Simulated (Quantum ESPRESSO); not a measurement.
```
SnSSe
1.0
    3.76020     0.00000     0.00000
   -1.88010     3.25643     0.00000
    0.00000     0.00000     6.36403
Sn Se S
1 1 1
Direct
  0.33333   0.66667   0.00765
  0.00000   0.00000   0.75771
  0.66667   0.33333   0.23464
```
The cell comes from the Materials Project (a computed structure). It is SnSeS in P3m1; whether this form has been observed was not checked. Stability against distortions was not tested. Forces on the atoms reach 0.25 eV/Å at this level. The layers lie 3.3 Å apart; this gap hangs on dispersion, and neither it nor the stacking was checked against the measured crystal.

A lattice sum over point charges, one formal value an element (Sn +4, Se -2, S -2), with no Sternheimer factor, costs far less than a self-consistent run. Taken along the main axis of each site's self-consistent tensor, it gives:

```json
[
 {"site": "Sn (atom 1)", "V along that axis, point charges (a.u.)": "-0.054"},
 {"site": "Se (atom 2)", "V along that axis, point charges (a.u.)": "0.004"},
 {"site": "S (atom 3)", "V along that axis, point charges (a.u.)": "-0.011"}
]
```

How do the values of a PBE PAW density (pw.x of a modified build of Quantum ESPRESSO, JTH datasets) with the all-electron reconstruction of Petrilli and co-workers compare?


```
site  Vzz, PAW (a.u.)  PAW over point charges
----  ---------------  ----------------------
Sn              0.075                    -1.4
Se             -0.593                    -150
S              -0.619                      56
```
Along that axis the sign differs on Sn, Se.  Cores are frozen. Against all-electron runs on small test molecules, this scheme's |Vzz| missed by −3 % on S. Sn, Se had no test against all-electron runs. Spin–orbit coupling is left out, a limit on Sn.
